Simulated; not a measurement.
Input:

Input:
```yaml
crystal:
  lattice:
    - [1.704175718, 0.9839063096, 8.1194381237]
    - [-1.704175718, 0.9839063096, 8.1194381237]
    - [0.0, -1.9678126191, 8.1194381237]
  atoms:
    - { symbol: Lu, position: [0.0, 0.0, 0.0] }
    - { symbol: Lu, position: [0.7781202132, 0.7781202132, 0.7781202132] }
    - { symbol: Lu, position: [0.2218797868, 0.2218797868, 0.2218797868] }
kpoints:
  mp_grid: { grid: [14, 14, 14] }
  band_path:
    path:
      - [[0.0, 0.0, 0.0], [0.5, 0.5, 0.5], [0.8235437484, 0.1764562516, 0.5]]  # Γ-T-H_2
      - [[0.5, -0.1764562516, 0.1764562516], [0.5, 0.0, 0.0], [0.0, 0.0, 0.0], [0.3382281258, -0.3382281258, 0.0]]  # H_0-L-Γ-S_0
      - [[0.6617718742, 0.0, 0.3382281258], [0.5, 0.0, 0.5], [0.0, 0.0, 0.0]]  # S_2-F-Γ
    npoints: 16
basis: { xc_grid: 2 }
hamiltonian:
  xc: pbesol
  pseudopotentials: { kind: paw }
scf:
  n_extra_bands: 8
  convergence: { dr2_threshold: 0.0000000001 }
  occupations: { method: gaussian, width: 0.1 }
checkpoint: { write: metal.run }
output:
  forces: true
  stress: true
  eigenvalues: true
  cutoff_correction: 700 eV
  dos:
    e_range: [-15.0, 12.0]
    de: 0.05
    nscf_kmesh: { grid: [21, 21, 21] }
    projected: { site_lists: { cell: [Lu] } }
```

Output (shortened):

```
basis.fft_grid_basis auto: the FFT boxes are laid along the combinations [[1, 0, -1], [0, 1, -1], [0, 0, 1]] of the cell's own vectors, 3.408, 3.408 and 8.354 …
Lu: projections on atomic orbitals take those of the free atom [Kr 4d10] 4f14 5s2 5p6 5d1 6s2, of charge +0.00 (hamiltonian.pseudopotentials.projection_atoms) …
Pseudopotential: Lu, paw, valence charge 25
Functional definition: PBEsol
Crystal: 3 atoms, lattice volume = 81.686 Å³
Basis set: ecut = 420 eV, 1599 PW (Γ), FFT grids on a1−a3, a2−a3, a3, exchange–correlation on 48×48×120 points (8 copies of the dense FFT grid, shifted against one another)
Bands: 46, of which v1, the nominal top of the filled ones, is band 38 counted from 1 (37 counted from 0)
Symmetry: 12 space group operations
Space group: R-3m (ITA 166), of the structure as read, at distance tolerance 4.3e-5 Å
k-points: 288 of 2744
SCF iter   1: F=—  HF=-43834.452810 eV  |F-HF|=—  |Δ(HF+E_count)|=         —  Δρ=2.71e-3  dr2=4.66e-3  ethr=1.77e-3  ⟨swp⟩=5.9  Hψ=51357  notcnv=0
preconditioner: auto → Kerker (q_TF=auto, 2.690 Å⁻¹)
SCF iter   2: F=—  HF=-43834.441539 eV  |F-HF|=—  |Δ(HF+E_count)|=   1.13e-2  Δρ=1.95e-3  dr2=2.80e-3  ethr=6.22e-6  ⟨swp⟩=3.0  Hψ=34509  notcnv=0  defer=149
SCF iter   3: F=—  HF=-43834.439931 eV  |F-HF|=—  |Δ(HF+E_count)|=   1.61e-3  Δρ=1.04e-3  dr2=8.31e-4  ethr=3.73e-6  ⟨swp⟩=3.4  Hψ=29911  notcnv=0  defer=149
SCF iter   4: F=—  HF=-43834.439875 eV  |F-HF|=—  |Δ(HF+E_count)|=   5.51e-5  Δρ=5.54e-4  dr2=2.91e-4  ethr=1.11e-6  ⟨swp⟩=2.5  Hψ=22997  notcnv=0  defer=149
SCF iter   5: F=—  HF=-43834.439833 eV  |F-HF|=—  |Δ(HF+E_count)|=   4.21e-5  Δρ=9.11e-5  dr2=1.28e-5  ethr=3.88e-7  ⟨swp⟩=2.0  Hψ=20274  notcnv=0  defer=149
SCF iter   6: F=—  HF=-43834.439831 eV  |F-HF|=—  |Δ(HF+E_count)|=   2.01e-6  Δρ=2.79e-5  dr2=5.64e-7  ethr=1.70e-8  ⟨swp⟩=2.1  Hψ=23589  notcnv=0  defer=149
SCF iter   7: F=—  HF=-43834.439832 eV  |F-HF|=—  |Δ(HF+E_count)|=   2.45e-7  Δρ=2.43e-5  dr2=5.77e-7  ethr=7.52e-10  ⟨swp⟩=3.0  Hψ=32758  notcnv=0  defer=149
SCF iter   8: F=—  HF=-43834.439831 eV  |F-HF|=—  |Δ(HF+E_count)|=   3.89e-7  Δρ=1.08e-5  dr2=6.56e-8  ethr=7.52e-10  ⟨swp⟩=3.0  Hψ=29511  notcnv=0  defer=149
SCF iter  11: F=-43834.439831 eV  HF=-43834.439831 eV  |F-HF|=2.91e-11  |Δ(HF+E_count)|=  3.78e-10  Δρ=2.99e-7  dr2=5.74e-11  ethr=1.00e-12  ⟨swp⟩=13.7  Hψ=90391  notcnv=0
SCF 1 converged in 11 iterations: F = -43834.439831 eV  dr2 = 5.74e-11
NSCF: frozen V_eff on 115 k-points
NSCF: frozen V_eff on 891 k-points
SCF converged after 11 iterations
Free energy (F): -43834.439831 eV
Harris-Foulkes:  -43834.439831 eV  (|F-HF|=2.91e-11)
Internal energy: -43834.419836 eV  (E = F + TS)
E sigma→0 (E₀):  -43834.429834 eV
Entropy (-TS):   -0.019995 eV (-6.665 meV/atom)
Estimated correction to a cutoff of 700 eV: -0.003740 eV
Fermi energy:    14.680291 eV
--- Per-component energies (eV) ---
  E_band       = 68.581915
  E_kinetic    = 1259.315649
  E_local      = -19728.437309  (includes V_loc(G=0)·N_el)
  E_nonlocal   = 1747.443988
  E_hartree    = 8259.038841
  E_xc         = -649.402652
  E_vxc        = -772.459913  (∫ρ·V_xc dr)
  E_paw        = -21767.548392  (= ΣΔE_a)
  E_vpaw       = 1044.641124  (= ΣTr[D̂ρ^β])
  E_aug_tail   = 0.000097  (compensation charges beyond the density's cutoff)
  E_ewald      = -12958.406561
  E_core_change = 3.576503  (= ΣΔE_core)
  E_smearing   = -0.019995  (= −TS)
  E_closure    = 0.000000  (closes the sum)
  Σ components = -43834.439831   (vs F -43834.439831, Δ=0.00e0)
  [band-id]    e_kinetic+e_local+e_nonlocal+2·e_hartree+e_vxc+e_vpaw+e_augmentation_tail = 68.581318   (vs E_band 68.581915, Δ=-5.97e-4)
--- Forces (eV/Å), atoms counted from 1 ---
  atom   1  Lu     0.00000000     0.00000000     0.00000000
  atom   2  Lu     0.00000000     0.00000000    -0.00159207
  atom   3  Lu     0.00000000     0.00000000     0.00159207
  max |Σ_I F_I| component: 4.34e-19 eV/Å
--- Stress (GPa, compression-positive) ---
       -0.000151       0.000000       0.000000
        0.000000      -0.000151       0.000000
        0.000000       0.000000      -0.000437
  P = ⅓ Tr σ = -0.0002 GPa (-0.002 kbar)
--- Band table (eV; the first three rows and the last of 288) ---
  k-point 0: bands = ["-41.3359", "-41.2934", "-41.2763", "-12.2170", "-12.2078", "-11.8228", "-11.8228", "-11.7895", "-11.7895", "-11.7251", "-11.7251", "-11.7047", "8.4343", "9.8031", "9.8314", "9.8543", "9.8558", "9.8558", "9.8560", "9.8678", "9.8678", …
  k-point 1: bands = ["-41.3344", "-41.2923", "-41.2754", "-12.2228", "-12.1951", "-11.8424", "-11.8290", "-11.8065", "-11.7956", "-11.7487", "-11.7283", "-11.7094", "8.5692", "9.8062", "9.8332", "9.8542", "9.8571", "9.8575", "9.8586", "9.8659", "9.8689", …
  k-point 2: bands = ["-41.3302", "-41.2892", "-41.2728", "-12.2231", "-12.1796", "-11.8972", "-11.8495", "-11.8460", "-11.8135", "-11.8127", "-11.7377", "-11.7226", "8.9611", "9.8150", "9.8379", "9.8521", "9.8579", "9.8603", "9.8662", "9.8694", "9.8722", …
  k-point 287: bands = ["-41.3332", "-41.3005", "-41.2719", "-12.3709", "-11.8938", "-11.8657", "-11.8343", "-11.8343", "-11.7645", "-11.7645", "-11.7386", "-11.7386", "9.2523", "9.2773", "9.8045", "9.8270", "9.8507", "9.8533", "9.8533", "9.8745", "9.8745", …
```

Cost: around 3 core-minutes (rough) on shared cores.

The workflow started from a Materials Project entry (that database holds measured and hypothetical structures alike); the Crystallography Open Database copy checked does not list it. It is not the phase usual at ambient conditions (space group No. 194). The PBEsol relaxation kept the symmetry of its start; its stability against distortions is not shown here. Spin–orbit coupling is left out wherever it is not named.

Potentials: the later of the program's two PAW sets.

The program is a plane-wave DFT code.
